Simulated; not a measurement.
KIO$_{3}$ in space group R3m (No. 160; K on 3a, I on 3a, O on 9b) under volume change, plane-wave PAW PBE, shape and atoms relaxed at each volume.

```
V (Å³/atom)  E − E(relaxed) (meV/atom)  P (GPa)  gap on the k-mesh (eV)
-----------  -------------------------  -------  ----------------------
17.333                            10.4     2.25                    2.18
17.904                             ___      ___                     ___
18.476                             1.0     0.58                    2.46
19.047                             0.0     0.00                    2.60
19.618                             ___      ___                     ___
20.190                             2.8    -0.75                    2.84
20.761                             5.9    -1.01                    2.96
```

**Question.** Some entries are withheld; supply them.

**Answer.** 
- 19.618, E − E(relaxed) (meV/atom): 0.7
- 19.618, P (GPa): -0.42
- 19.618, gap on the k-mesh (eV): 2.72
- 17.904, E − E(relaxed) (meV/atom): 4.2
- 17.904, P (GPa): 1.31
- 17.904, gap on the k-mesh (eV): 2.32

**Question.** What does a third-order Birch–Murnaghan fit give for V₀, B₀ and B′?

**Answer.** V₀ = 19.06 Å³/atom, B₀ = 16.5 GPa, B′ = 7.8.

**Question.** How does the gap respond to pressure near equilibrium?

**Answer.** dE_g/d ln V ≈ 4.3 eV, so dE_g/dP = −(dE_g/d ln V)/B₀ ≈ -260 meV/GPa (for the gap sampled on this mesh).

The first step of the workflow began from a Materials Project structure, measured or hypothetical; the Crystallography Open Database files this formula in space group No. 160, but the cells were not matched. Its standing as an ambient phase is unchecked. The PBE relaxation kept the symmetry of its start; its stability against distortions is not shown here. Scalar-relativistic: spin–orbit coupling is off unless named, which matters more the heavier the elements.

Potentials: the later of the program's two PAW sets.
